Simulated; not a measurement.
C:
Space group Ibam (No. 72); a = 2.646 Å, b = 5.522 Å, c = 4.645 Å, α = 90.00°, β = 90.00°, γ = 90.00°

| atom | site | symmetry | x | y | z |
|---|---|---|---|---|---|
| C | 8j | ..m | 0.1771 | 0.1701 | 0.0000 |
| C | 4a | 222 | 0.0000 | 0.0000 | 0.2500 |
(The calculation used a cell of 6 atoms; values per cell refer to that cell.)

Relaxed at zero pressure with plane-wave PAW PBEsol.

**Question.** The volume is raised by 6 % and shape and atoms relax at that volume. What pressure results, and how do the axes share the change?

**Answer.** -20.3 GPa; a 2.3 %, b 1.9 %, c 1.7 %; the energy rises by 23 meV/atom.

**Question.** The gap sampled on the k-mesh is 2.71 eV before. And after?

**Answer.** 2.84 eV.

**Question.** Give the new structure.

**Answer.** 
Space group Ibam (No. 72); a = 2.707 Å, b = 5.628 Å, c = 4.722 Å, α = β = γ = 90.00°

```
atom  site  symmetry       x       y       z
----  ----  --------  ------  ------  ------
C       8j       ..m  0.1716  0.1701  0.0000
C       4a       222  0.0000  0.0000  0.2500
```

The phase is kept; no other phase was compared at this pressure.

The start of the workflow was typed in or built on a structure type; neither database checked (COD, Materials Project) lists it. It is not the phase usual at ambient conditions (space group No. 194, 227). The cell was relaxed with PBEsol under the symmetry of its start; its stability against distortions is not shown here. The volume moved by 18 % from the start of the relaxation.

Potentials: the later of the program's two PAW sets.
